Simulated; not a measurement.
## W: energy against volume and a worked fit

Symmetry: Fm-3m, No. 225, cubic system. Conventional cell: a = 4.060 Å, b = 4.060 Å, c = 4.060 Å, α = 90.00°, β = 90.00°, γ = 90.00°. W (site symmetry m-3m) is surrounded by 12 W at 2.87 Å.

This isn't the form of W at room conditions, which is bcc.

The cell was scaled at fixed shape and fractions and run with an electronic-structure code, built-in PAW, cutoff 500 eV; r2SCAN, k mesh 11 × 11 × 11 on the cell of 1 atom, fermi-dirac occupations of 0.05 eV, no spin polarisation, no spin-orbit coupling. The potentials were made for PBE. Energies are those that the program minimises, any entropy of the smearing included. For a metal such a mesh isn't converged to the digits shown.

```csv
V (Å³/atom),energy over the lowest row (meV/atom)
15.7270,12.10
16.0616,0.00
16.3962,1.70
16.7309,?
17.0655,40.43
17.4001,74.98
17.7347,118.38
```

Fit the third-order Birch-Murnaghan form, give V0, B0 and B′, and predict the energy left open.

With y = (V0/V)^(2/3), E = E0 + (9 V0 B0/16) [(y - 1)³ B′ + (y - 1)² (6 - 4y)]. Least squares through the rows shown give V0 = 16.1851 Å³/atom, E0 = -0.87 meV, B0 = 304.1 GPa (1 eV/Å³ = 160.218 GPa) and B′ = 4.46, with a largest miss of 0.04 meV. At V = 16.7309 the form with these constants gives 15.57 meV; the run gave 15.63 meV an atom. Other set-ups at this level, from all their volumes (Å³/atom, GPa): unnamed code, all-electron LAPW, scalar-relativistic: V0 16.187, B0 302.5.

Time and hardware: of two timed runs behind this (r2SCAN equation of state), the shorter took 6.8 s of wall time and the longer 59 s, on 1 to 2 threads of AMD EPYC 7R43 (Zen 3) or Arm Neoverse V2. The hosts were shared with other jobs. The program was a development build.
